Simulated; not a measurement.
MoIr₃ (Cu3Au type), relaxed with PBE (plane waves, PAW): a = 3.886 Å, b = 3.886 Å, c = 3.886 Å, α = 90.00°, β = 90.00°, γ = 90.00°.

- ΔH_f (eV/atom) = -0.27
- B₀ by P(V) fit (GPa) = 333

Q: The same phase is relaxed and computed with PBEsol in the same code. What are the cell and these values now?

A: a = 3.8471 Å, b = 3.8471 Å, c = 3.8471 Å, α = 90.00°, β = 90.00°, γ = 90.00°.

* **ΔH_f (eV/atom)**: -0.28
* **B₀ by P(V) fit (GPa)**: 367

Constructed cells (a structure type filled with these elements, in neither database checked): MoIr3, Cu3Au type. All cells were relaxed under the symmetry of their starts (and spin orders); stability against distortions was not tested throughout. Named crystals with no word on spin ran without spin polarisation. Spin–orbit coupling is left out wherever it is not named.

Potentials: the earlier of the program's two PAW sets. The files were generated under PBE; for other functionals the program regenerates the frozen cores, and for LDA and PBEsol the local potential too.

The program is a plane-wave DFT code.

Formation energies count from the lowest solids of the elements computed at the same level, not from gases.
